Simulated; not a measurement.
**SnP4: balancing the decomposition**

Level of theory: DFT PBE, scalar-relativistic, plane waves, PAW. All cells share a 420 eV cutoff and Γ-centred k meshes spaced at most about 0.3 Å⁻¹ (about 0.25 or finer for metals, 2π included). No spin polarisation.

Energies over the elements count from the elements' standard structures at the same level, with no fitted energy shifts. The references include grey tin and black phosphorus.

All energies are static (0 K, no zero-point motion). The reference form of P is held partly by dispersion forces, which this level lacks.

A trial structure of SnP4 (reached from: HoAu4 type (I4/m); relaxed: space group I4/m (No. 87), a = 6.897 Å, c = 4.314 Å) has a formation energy of 0.437 eV/atom. It holds P–P pairs (shortest 2.18 Å). At its composition the lowest mixture among the elements and 3 reference phases computed alike (others may be missing) consists of these:

```csv
phase,source,ΔE_f (eV/atom)
P (solid),element,-0.001
SnP3 (R-3m),Materials Project,-0.040
```

The lowest database cell of P (-0.001) lies slightly below the reference, hence the non-zero entry.

Q: Write the balanced decomposition and find its energy per atom, per formula unit and per mole of formula units.

A: Balancing Sn and P gives SnP4 → P + SnP3. The left side holds 5 atoms, and the products take 1/5 (P) and 4/5 (SnP3) of them. The mixture therefore lies at 1/5 × (-0.001) + 4/5 × (-0.040) = -0.032 eV/atom. The reaction energy is -0.032 − (0.437) = -0.469 eV/atom. Times 5 atoms that is -2.345 eV per SnP4, and times 96.485 it is -226 kJ per mole of SnP4. Decomposition is downhill, so the trial structure is unstable against this mixture.
